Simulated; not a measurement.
# Na2WO4: Na removal

Method: DFT PBE+U+D3(BJ), scalar-relativistic, plane waves, PAW.

Cutoff 420 eV; k points 4×4×4 on the computed 14-atom cell (Γ-centred); Gaussian smearing, width 0.02 eV; U_eff W 6.20 eV on the d shells (Löwdin-orthogonalised atomic orbitals); no spin polarisation for the host; each changed cell takes a mesh and smearing chosen by its own gap and starts from the host's moments or customary ones, or runs without spin. Cells and atoms are relaxed to the nearest stationary point that keeps the symmetry of their start (forces under 0.02 to 0.04 eV/Å, stress under 0.1 to 0.2 GPa); energies are at zero smearing, without zero-point or thermal terms.

Relaxed Na2WO4 (gap on the mesh 4.96 eV, moment 0.0 μB a cell):

```
CELL_PARAMETERS angstrom
0.00000 4.56764 4.56764
4.56764 0.00000 4.56764
4.56764 4.56764 0.00000
ATOMIC_POSITIONS crystal
Na 0.62500 0.62500 0.62500
Na 0.12500 0.62500 0.62500
Na 0.62500 0.62500 0.12500
Na 0.62500 0.12500 0.62500
W 0.00000 0.00000 0.00000
W 0.25000 0.25000 0.25000
O 0.88644 0.88644 0.88644
O 0.90932 0.36356 0.36356
O 0.88644 0.88644 0.34068
O 0.36356 0.90932 0.36356
O 0.34068 0.88644 0.88644
O 0.36356 0.36356 0.36356
O 0.88644 0.34068 0.88644
O 0.36356 0.36356 0.90932
```

Cases, by atom numbers of the cell above: (1) atoms 1, 2, 3, 4 removed; (2) atoms 2, 3 removed; (3) atom 4 removed; (4) atoms 1, 3, 4 removed.

The table gives for each case the energy to move one Na into Na metal, the mean voltage and the change of the cell.

```json
{"case": "1", "formula": "WO4", "energy per Na (eV)": "5.58", "mean voltage against Na (V)": "5.58", "ΔV (%)": "-12.7", "principal strains (%)": "-4.4 -4.4 -4.4", "space group": "Fd-3m", "moment (μB/cell)": "4.0"}
{"case": "2", "formula": "NaWO4", "energy per Na (eV)": "4.96", "mean voltage against Na (V)": "4.96", "ΔV (%)": "-9.9", "principal strains (%)": "+12.5 +1.7 -21.2", "space group": "Imma", "moment (μB/cell)": "2.0"}
{"case": "3", "formula": "Na3W2O8", "energy per Na (eV)": "5.08", "mean voltage against Na (V)": "5.08", "ΔV (%)": "+3.6", "principal strains (%)": "+4.1 +4.1 -4.5", "space group": "R-3m", "moment (μB/cell)": "0.0"}
{"case": "4", "formula": "NaW2O8", "energy per Na (eV)": "5.18", "mean voltage against Na (V)": "5.18", "ΔV (%)": "-0.8", "principal strains (%)": "+11.0 +11.0 -19.6", "space group": "R-3m", "moment (μB/cell)": "3.0"}
```

Step by step, from the lower of at most two arrangements at each filling: 1.00 → 0.75 costs 5.08 eV per Na (5.08 V); 0.75 → 0.50 costs 4.84 eV per Na (4.84 V); 0.50 → 0.25 costs 5.62 eV per Na (5.62 V); 0.25 → 0.00 costs 6.80 eV per Na (6.80 V). Where a step costs less than the one before it, this arrangement lies above the line between its neighbours; others weren't tried.

Task: What happens when all Na is exchanged for Li?

Result: The exchange against the metals takes -0.27 eV per ion, the volume changes by -20.8 % (Fd-3m, gap 4.84 eV), and the mean voltage of Li over the emptied host is 5.86 V.

Emptied cells are the nearest stationary points that keep their symmetry and need not be the stable phases of those compositions. Voltages count 1 electron per Na.

The state reached may not be the lowest one. Spin-orbit coupling is left out. The program reads another magnetic order as possibly lower. Spin polarisation was left out for Na3W2O8 (a zero moment there is imposed), and a magnetic state may lie lower. An atom lies near a switch of its D3 coefficient C6 between reference coordination numbers, so the dispersion energy changes steeply there and can make or shift the minimum.

Cost: 6 runs of about 15 core-minutes in all, on Arm Neoverse V2 (shared hosts).